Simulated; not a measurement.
A starting guess for MgSe:

```xyz
4
Lattice="3.8683 0.0000 0.0000 0.0000 3.8683 0.0000 0.0000 0.0000 6.8113" Properties=species:S:1:pos:R:3 pbc="T T T"
Mg     0.0000     1.9341     0.0000
Mg     1.9341     0.0000     3.4056
Se     0.0000     0.0000     1.7028
Se     0.0000     0.0000     5.1085
```

Question: What pressure does PBE in a plane-wave PAW code find here?

Answer: 4.7 GPa.

Question: Cell and atoms are relaxed under the start's symmetry. What changes?

Answer: The volume grows by 8.0 % and the energy changes by -41 meV/atom; space group P4_2/mmc. Structure at the end of this first relaxation, on a coarse k-mesh:
```xyz
4
Lattice="3.9196 0.0000 0.0000 0.0000 3.9196 0.0000 0.0000 0.0000 7.1656" Properties=species:S:1:pos:R:3 pbc="T T T"
Mg     0.0000     1.9598     0.0000
Mg     1.9598     0.0000     3.5828
Se     0.0000     0.0000     1.7914
Se     0.0000     0.0000     5.3742
```

The cell is a constructed one: a structure type filled with these elements; neither database checked (COD, Materials Project) lists it. COD files the formula under space group No. 225, so this cell is another polymorph or a model. Whether it is the stable phase at ambient conditions was not checked. The PBE relaxation kept the symmetry of its start; its stability against distortions is not shown here.

Potentials: the later of the program's two PAW sets.
